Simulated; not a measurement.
Input:

Input:
```yaml
crystal:
  lattice:
    - [2.9537242275, 0.0, 0.0]
    - [-1.4768621137, 2.5326734819, 0.0]
    - [0.0, 0.0, 41.0]
  periodic: [true, true, false]
  atoms:
    - { symbol: O, position: [0.6666666667, 0.3333333333, 0.4079677195] }
    - { symbol: Mo, position: [0.3333333333, 0.6666666667, 0.4369010213] }
    - { symbol: C, position: [0.6666666667, 0.3333333333, 0.4685644996] }
    - { symbol: Ti, position: [0.0, 0.0, 0.5] }
    - { symbol: C, position: [0.3333333333, 0.6666666667, 0.5314355004] }
    - { symbol: Mo, position: [0.6666666667, 0.3333333333, 0.5630989787] }
    - { symbol: O, position: [0.3333333333, 0.6666666667, 0.5920322805] }
kpoints:
  mp_grid: { grid: [24, 24, 1] }
hamiltonian:
  xc: r2scan
  dispersion: d4
  pseudopotentials: { kind: paw }
scf:
  occupations: { method: gaussian, width: 0.05 }
relax:
  f_tol: 0.005
  max_steps: 150
output:
  eigenvalues: true
  stress: true
  write_potential: true
  volumetric_format: []
```

Output (shortened):

```
WARN output.stress: scf.convergence.dr2_threshold = 2.5e-8 eV (the default of a walk held to its f_tol) is looser than the 7e-10 eV advised for a printed …
Pseudopotential: O, paw, valence charge 6
Pseudopotential: Mo, paw, valence charge 14
Pseudopotential: C, paw, valence charge 4
Pseudopotential: Ti, paw, valence charge 12
Functional definition: r2SCAN
Crystal: 7 atoms, lattice volume = 306.714 Å³
Basis set: ecut = 500 eV, 7917 PW (Γ), exchange–correlation on 96×96×1200 points (64 copies of the dense FFT grid, shifted against one another)
Bands: 37, of which v1, the nominal top of the filled ones, is band 30 counted from 1 (29 counted from 0)
Symmetry: 4 space group operations
Space group: C2/m (ITA 12), of the structure as read, at distance tolerance 6.7e-5 Å
k-points: 157 of 576
SCF iter   1: F=—  HF=-14083.854181 eV  |F-HF|=—  |Δ(HF+E_count)|=         —  Δρ=1.38e-2  dr2=1.86e0  dr2_τ=5.06e-1  ethr=1.77e-3  ⟨swp⟩=11.1  Hψ=40225  notcnv=0
preconditioner: auto → LDOS
SCF iter   2: F=—  HF=-14089.210753 eV  |F-HF|=—  |Δ(HF+E_count)|=    5.36e0  Δρ=1.13e-1  dr2=1.74e2  dr2_τ=2.48e0  ethr=1.77e-3  ⟨swp⟩=6.0  Hψ=17448  notcnv=0  defer=384  recentre
SCF iter   3: F=—  HF=-14083.983707 eV  |F-HF|=—  |Δ(HF+E_count)|=    5.23e0  Δρ=1.12e-2  dr2=1.24e0  dr2_τ=6.63e-3  ethr=1.77e-3  ⟨swp⟩=5.0  Hψ=16830  notcnv=0  defer=274
SCF iter   4: F=—  HF=-14083.888395 eV  |F-HF|=—  |Δ(HF+E_count)|=   9.53e-2  Δρ=6.40e-3  dr2=3.43e-1  dr2_τ=5.77e-3  ethr=1.77e-3  ⟨swp⟩=2.9  Hψ=9598  notcnv=0  defer=326
SCF iter   5: F=—  HF=-14083.866407 eV  |F-HF|=—  |Δ(HF+E_count)|=   2.20e-2  Δρ=2.52e-3  dr2=4.70e-2  dr2_τ=1.38e-3  ethr=5.71e-4  ⟨swp⟩=5.3  Hψ=12733  notcnv=0  defer=337
SCF iter   6: F=—  HF=-14083.863855 eV  |F-HF|=—  |Δ(HF+E_count)|=   2.55e-3  Δρ=8.34e-4  dr2=3.04e-3  dr2_τ=1.83e-4  ethr=7.84e-5  ⟨swp⟩=2.9  Hψ=11483  notcnv=0  defer=344
SCF iter   7: F=—  HF=-14083.864352 eV  |F-HF|=—  |Δ(HF+E_count)|=   4.97e-4  Δρ=6.65e-4  dr2=3.36e-3  dr2_τ=9.34e-5  ethr=5.06e-6  ⟨swp⟩=3.7  Hψ=13942  notcnv=0  defer=343
SCF iter   8: F=—  HF=-14083.864226 eV  |F-HF|=—  |Δ(HF+E_count)|=   1.26e-4  Δρ=4.08e-4  dr2=9.65e-4  dr2_τ=4.97e-5  ethr=5.06e-6  ⟨swp⟩=3.0  Hψ=10638  notcnv=0  defer=340
SCF iter  11: F=-14083.863824 eV  HF=-14083.863824 eV  |F-HF|=2.50e-8  |Δ(HF+E_count)|=   3.23e-7  Δρ=5.42e-6  dr2=7.07e-8  dr2_τ=8.21e-9  ethr=1.04e-9  ⟨swp⟩=32.5  Hψ=84454  notcnv=0
SCF 1 converged in 11 iterations: F = -14083.863824 eV  dr2 = 7.07e-8
  Residual-converged pass: ⟨swp⟩=1.1  Hψ=6445  notcnv=0  max |occ|·‖R‖ = 7.1e-9 eV (tolerance 1.0e-8 eV)  dr2=7.07e-8  dr2_τ=8.21e-9  dr2_onsite=3.97e-9  max |Δocc| = 8.2e-11
relax step   1: F+E_penalty+E_count = -14083.86382358 eV  Δ(F+E_penalty+E_count) = +0.000e0 eV  max|allowed force component| = 9.906e-2 eV/Å  Δτ_max = 0.0000 Å  (11 SCF iters, dr2 threshold 6.25e-7 eV, accepted)
Crystal: 7 atoms, lattice volume = 306.714 Å³
iter 1 solved again at ethr=4.59e-6 eV; its pass at ethr=3.10e-3 eV (dr2=2.76e-3 eV) is discarded
SCF iter   1: F=—  HF=-14083.855223 eV  |F-HF|=—  |Δ(HF+E_count)|=         —  Δρ=1.05e-3  dr2=2.59e-3  dr2_τ=2.84e-2  ethr=4.59e-6  ⟨swp⟩=3.2  Hψ=20422  notcnv=0  defer=325
preconditioner: auto → LDOS
SCF iter   2: F=—  HF=-14083.866779 eV  |F-HF|=—  |Δ(HF+E_count)|=   1.16e-2  Δρ=1.44e-3  dr2=1.40e-2  dr2_τ=6.62e-4  ethr=4.31e-6  ⟨swp⟩=3.9  Hψ=14782  notcnv=0  defer=325  recentre
SCF iter   3: F=—  HF=-14083.864984 eV  |F-HF|=—  |Δ(HF+E_count)|=   1.80e-3  Δρ=6.28e-4  dr2=1.63e-3  dr2_τ=7.61e-5  ethr=4.31e-6  ⟨swp⟩=3.8  Hψ=15062  notcnv=0  defer=325
SCF iter   4: F=—  HF=-14083.864928 eV  |F-HF|=—  |Δ(HF+E_count)|=   5.65e-5  Δρ=1.47e-4  dr2=1.83e-4  dr2_τ=1.05e-5  ethr=2.72e-6  ⟨swp⟩=3.0  Hψ=9649  notcnv=0  defer=325
SCF iter   5: F=—  HF=-14083.864639 eV  |F-HF|=—  |Δ(HF+E_count)|=   2.88e-4  Δρ=1.03e-4  dr2=8.49e-5  dr2_τ=3.49e-6  ethr=3.04e-7  ⟨swp⟩=3.8  Hψ=12884  notcnv=0  defer=325
SCF iter   6: F=—  HF=-14083.864634 eV  |F-HF|=—  |Δ(HF+E_count)|=   5.11e-6  Δρ=5.59e-5  dr2=1.94e-5  dr2_τ=4.48e-7  ethr=1.42e-7  ⟨swp⟩=2.3  Hψ=8025  notcnv=0  defer=325
SCF iter   7: F=-14083.864633 eV  HF=-14083.864633 eV  |F-HF|=6.49e-8  |Δ(HF+E_count)|=   7.54e-7  Δρ=1.71e-5  dr2=3.43e-7  dr2_τ=7.14e-8  ethr=1.02e-9  ⟨swp⟩=27.0  Hψ=86797  notcnv=0
SCF 2 converged in 7 iterations: F = -14083.864633 eV  dr2 = 3.43e-7
relax step   2: F+E_penalty+E_count = -14083.86463349 eV  Δ(F+E_penalty+E_count) = -8.099e-4 eV  max|allowed force component| = 2.793e-2 eV/Å  Δτ_max = 0.0135 Å  (7 SCF iters, dr2 threshold 6.13e-7 eV, accepted)
Crystal: 7 atoms, lattice volume = 306.714 Å³
SCF iter   1: F=—  HF=-14083.864223 eV  |F-HF|=—  |Δ(HF+E_count)|=         —  Δρ=2.89e-4  dr2=1.95e-4  dr2_τ=2.62e-3  ethr=3.67e-6  ⟨swp⟩=3.3  Hψ=13515  notcnv=0  defer=173
preconditioner: auto → LDOS
SCF iter   2: F=—  HF=-14083.865214 eV  |F-HF|=—  |Δ(HF+E_count)|=   9.91e-4  Δρ=3.95e-4  dr2=9.98e-4  dr2_τ=5.13e-5  ethr=3.25e-7  ⟨swp⟩=4.0  Hψ=16491  notcnv=0  defer=189
SCF iter   3: F=—  HF=-14083.865117 eV  |F-HF|=—  |Δ(HF+E_count)|=   9.67e-5  Δρ=2.08e-4  dr2=2.78e-4  dr2_τ=1.66e-5  ethr=3.25e-7  ⟨swp⟩=4.0  Hψ=14924  notcnv=0  defer=189
SCF iter   4: F=—  HF=-14083.865077 eV  |F-HF|=—  |Δ(HF+E_count)|=   3.99e-5  Δρ=5.16e-5  dr2=1.62e-5  dr2_τ=2.29e-7  ethr=3.25e-7  ⟨swp⟩=3.0  Hψ=9087  notcnv=0  defer=189
SCF iter   5: F=—  HF=-14083.864796 eV  |F-HF|=—  |Δ(HF+E_count)|=   2.81e-4  Δρ=2.72e-5  dr2=2.90e-6  dr2_τ=2.11e-7  ethr=2.70e-8  ⟨swp⟩=4.0  Hψ=14136  notcnv=0  defer=189
SCF iter   6: F=—  HF=-14083.864796 eV  |F-HF|=—  |Δ(HF+E_count)|=   5.84e-7  Δρ=5.04e-6  dr2=6.06e-8  dr2_τ=9.81e-9  ethr=4.83e-9  ⟨swp⟩=3.1  Hψ=10290  notcnv=0  defer=189
SCF iter   7: F=-14083.864796 eV  HF=-14083.864796 eV  |F-HF|=3.47e-8  |Δ(HF+E_count)|=   8.85e-9  Δρ=2.90e-6  dr2=4.43e-8  dr2_τ=3.16e-9  ethr=8.12e-11  ⟨swp⟩=24.3  Hψ=72357  notcnv=0
SCF 3 converged in 7 iterations: F = -14083.864796 eV  dr2 = 4.43e-8
relax step   3: F+E_penalty+E_count = -14083.86479578 eV  Δ(F+E_penalty+E_count) = -1.623e-4 eV  max|allowed force component| = 1.101e-2 eV/Å  Δτ_max = 0.0037 Å  (7 SCF iters, dr2 threshold 4.87e-8 eV, accepted)
Crystal: 7 atoms, lattice volume = 306.714 Å³
SCF iter   1: F=—  HF=-14083.865088 eV  |F-HF|=—  |Δ(HF+E_count)|=         —  Δρ=6.42e-5  dr2=1.20e-5  dr2_τ=9.93e-5  ethr=1.98e-7  ⟨swp⟩=2.8  Hψ=11849  notcnv=0
preconditioner: auto → LDOS
SCF iter   2: F=—  HF=-14083.864817 eV  |F-HF|=—  |Δ(HF+E_count)|=   2.70e-4  Δρ=5.05e-5  dr2=4.08e-5  dr2_τ=6.99e-7  ethr=2.00e-8  ⟨swp⟩=4.4  Hψ=16341  notcnv=0  recentre
SCF iter   3: F=—  HF=-14083.864817 eV  |F-HF|=—  |Δ(HF+E_count)|=   5.76e-7  Δρ=4.44e-5  dr2=3.93e-5  dr2_τ=6.71e-7  ethr=2.00e-8  ⟨swp⟩=3.2  Hψ=10814  notcnv=0
SCF iter   4: F=—  HF=-14083.864813 eV  |F-HF|=—  |Δ(HF+E_count)|=   3.28e-6  Δρ=1.03e-5  dr2=5.75e-7  dr2_τ=3.77e-8  ethr=2.00e-8  ⟨swp⟩=2.8  Hψ=9142  notcnv=0
SCF iter   5: F=—  HF=-14083.864813 eV  |F-HF|=—  |Δ(HF+E_count)|=   4.03e-8  Δρ=4.45e-6  dr2=3.47e-8  dr2_τ=5.73e-9  ethr=9.59e-10  ⟨swp⟩=3.5  Hψ=12240  notcnv=0
SCF iter   6: F=-14083.864813 eV  HF=-14083.864813 eV  |F-HF|=4.14e-9  |Δ(HF+E_count)|=   9.28e-9  Δρ=1.90e-6  dr2=9.10e-9  dr2_τ=1.72e-9  ethr=4.17e-11  ⟨swp⟩=21.7  Hψ=67519  notcnv=0
SCF 4 converged in 6 iterations: F = -14083.864813 eV  dr2 = 9.10e-9
relax step   4: F+E_penalty+E_count = -14083.86481341 eV  Δ(F+E_penalty+E_count) = -1.763e-5 eV  max|allowed force component| = 1.136e-3 eV/Å  Δτ_max = 0.0010 Å  (6 SCF iters, accepted)
Crystal: 7 atoms, lattice volume = 306.714 Å³
iter 1 solved again at ethr=1.52e-11 eV; its pass at ethr=3.10e-3 eV (dr2=9.09e-9 eV) is discarded
SCF iter   1: F=—  HF=-14083.864813 eV  |F-HF|=—  |Δ(HF+E_count)|=         —  Δρ=1.90e-6  dr2=9.09e-9  dr2_τ=1.72e-9  ethr=1.52e-11  ⟨swp⟩=1.2  Hψ=30925  notcnv=0
preconditioner: auto → LDOS
SCF iter   2: F=—  HF=-14083.864813 eV  |F-HF|=—  |Δ(HF+E_count)|=   1.23e-8  Δρ=4.14e-6  dr2=6.75e-8  dr2_τ=5.62e-9  ethr=1.52e-11  ⟨swp⟩=18.1  Hψ=67447  notcnv=0  recentre
SCF iter   3: F=-14083.864813 eV  HF=-14083.864813 eV  |F-HF|=2.58e-10  |Δ(HF+E_count)|=   1.17e-8  Δρ=4.83e-7  dr2=6.56e-10  dr2_τ=6.69e-11  ethr=1.52e-11  ⟨swp⟩=12.7  Hψ=59283  notcnv=0
SCF 5 converged in 3 iterations: F = -14083.864813 eV  dr2 = 6.56e-10
WARN: The output density's exchange-correlation potential varies sharply where the density is thin …
the relaxation is at rest under the 4 symmetry operations that the run kept from its start: a minimum is not shown …
SCF converged after 3 iterations
Free energy (F): -14083.864813 eV
Harris-Foulkes:  -14083.864813 eV  (|F-HF|=2.58e-10)
Internal energy: -14083.864640 eV  (E = F + TS)
E sigma→0 (E₀):  -14083.864727 eV
Entropy (-TS):   -0.000173 eV (-0.025 meV/atom)
Fermi energy:    -7.234271 eV
--- Per-component energies (eV) ---
  E_band       = -1709.656898
  E_kinetic    = 1686.071696
  E_local      = -322814.691273  (includes V_loc(G=0)·N_el)
  E_nonlocal   = 432.685433
  E_hartree    = 160232.265695
  E_xc         = -694.874222
  E_vxc        = -991.726577  (∫ρ·V_xc dr)
  E_paw        = -8008.365282  (= ΣΔE_a)
  E_vpaw       = -549.988009  (= ΣTr[D̂ρ^β])
  E_aug_tail   = 0.002037  (compensation charges beyond the density's cutoff)
  E_vtau       = 63.455241  (kinetic-family band-sum trace: ∫τ·v_τ [+ j·A + Jᵃ·Aᵃ] dr)
  E_ewald      = 155084.542085
  E_disp       = -0.691517  (pairwise vdW)
  E_core_change = -0.809294  (= ΣΔE_core)
  E_smearing   = -0.000173  (= −TS)
  E_closure    =  0.000000  (closes the sum)
  Σ components = -14083.864813   (vs F -14083.864813, Δ=0.00e0)
  [band-id]    e_kinetic+e_local+e_nonlocal+2·e_hartree+e_vxc+e_vpaw+e_augmentation_tail+e_vtau = -1709.660059   (vs E_band -1709.656898, Δ=-3.16e-3)
--- Forces (eV/Å), atoms counted from 1 ---
  atom   1  O      0.00000000     0.00004026     0.00032561
  atom   2  Mo     0.00000000    -0.00002160    -0.00000379
  atom   3  C      0.00000000    -0.00003247    -0.00112449
  atom   4  Ti     0.00000000     0.00000000     0.00000000
  atom   5  C      0.00000000     0.00003247     0.00112449
  atom   6  Mo     0.00000000     0.00002160     0.00000379
  atom   7  O      0.00000000    -0.00004026    -0.00032561
  max |Σ_I F_I| component: 0.0 eV/Å
--- 2D stress c σ (N/m, compression-positive) ---
       -5.074875       0.000000       0.000000
        0.000000      -1.680971       0.000000
        0.000000       0.000000       0.000000
  P = ½ c Tr σ = -3.3779 N/m
--- Band table (eV; the first three rows and the last of 157) ---
  k-point 0: bands = ["-71.0960", "-71.0958", "-67.1490", "-44.5288", "-44.5070", "-44.0512", "-44.0511", "-44.0332", "-44.0331", "-42.4448", "-42.0907", "-42.0797", "-27.1855", "-27.1767", "-20.9809", "-19.4116", "-14.8290", "-13.5842", "-12.3821", …
  k-point 1: bands = ["-71.0940", "-71.0939", "-67.1476", "-44.5252", "-44.5038", "-44.0547", "-44.0546", "-44.0492", "-44.0491", "-42.4430", "-42.0929", "-42.0895", "-27.1751", "-27.1667", "-20.9538", "-19.4079", "-14.7900", "-13.5616", "-12.3539", …
  k-point 2: bands = ["-71.0883", "-71.0882", "-67.1435", "-44.5148", "-44.4946", "-44.0962", "-44.0956", "-44.0648", "-44.0646", "-42.4377", "-42.1182", "-42.0993", "-27.1453", "-27.1381", "-20.8734", "-19.3971", "-14.6776", "-13.4984", "-12.4457", …
  k-point 156: bands = ["-70.9855", "-70.9855", "-67.0694", "-44.7483", "-44.7453", "-44.4059", "-44.4038", "-44.3222", "-44.3209", "-42.5191", "-42.3493", "-42.3140", "-26.7512", "-26.7510", "-19.0821", "-19.0780", "-13.8808", "-13.6030", "-13.5317", …
--- Relaxed structure (4 steps of the walk, 4 accepted, 0 SCFs on fresh bases) ---
  F+E_penalty+E_count = -14083.86481341 eV   max|allowed force component| = 1.136e-3 eV/Å
  cell:  # Å, volume = 306.7136 Å³
    - [2.9537242275, -2.915620759706919e-11, 0.0]
    - [-1.476862113725, 2.532673481914578, 0.0]
    - [0.0, 0.0, 41.0]
  atoms:
    - { symbol: O, position: [0.6673154173091222, 0.3346308346182447, 0.40820045923511045] }
    - { symbol: Mo, position: [0.33331098655843533, 0.6666219731168707, 0.4370372011817451] }
    - { symbol: C, position: [0.6663061339466751, 0.3326122678933503, 0.4686393791501237] }
    - { symbol: Ti, position: [0.0, -1.7567011281198942e-42, 0.49999999999999994] }
    - { symbol: C, position: [0.3336938660533248, 0.6673877321066496, 0.5313606208498762] }
    - { symbol: Mo, position: [0.6666890134415646, 0.3333780268831292, 0.5629627988182547] }
    - { symbol: O, position: [0.3326845826908776, 0.6653691653817552, 0.5917995407648895] }
```

Cost: roughly 19 core-minutes on shared cores.

This run is a variant of the relaxed cell: strain +1 % along x, +0 % along y, atoms relaxed.

The layer was typed in or built on a layer type; whether it exists free-standing was not checked. The strained cell keeps its size and symmetry.

Potentials: the later of the program's two PAW sets.

The program is a plane-wave DFT code.
